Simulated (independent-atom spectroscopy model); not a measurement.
Simulated: angle-resolved photoelectron peak ratio of a uniform film on a substrate, with effective attenuation lengths from TPP-2M inelastic mean free paths (nominal band gaps) corrected for elastic scattering by the single-scattering albedo, Dirac-Hartree-Slater cross sections, magic-angle geometry in the dipole approximation. Angles are from the surface normal. Film CaF₂ (3.05 g/cm³) on MgO (3.58 g/cm³), photon energy 9251.7 eV, peaks Ca 1s (film) and Mg 1s (substrate).

Attenuation lengths: 10.8 nm for the film peak in the film, 15.7 nm for the substrate peak in the film and 12.8 nm in the substrate.

Question: The model is R = R∞·[1 − exp(−d/(L_f cos θ))]/exp(−d/(L_s cos θ)), with L_f and L_s the lengths of the film and substrate peaks in the film, and R∞ = 2.663 the ratio of the two bulk signals. How thick is the film?

| emission angle (°) | film/substrate ratio |
| --- | --- |
| 0 | 13.6 |
| 10 | 14.0 |
| 20 | 15.4 |
| 30 | 18.3 |
| 40 | 24.1 |
| 45 | 29.4 |
| 50 | 37.8 |
| 55 | 52.6 |

Answer: d = 27 nm. At normal emission 1 − exp(−d/L_f) = 0.917 and exp(−d/L_s) = 0.179, which gives R ≈ 13.6.
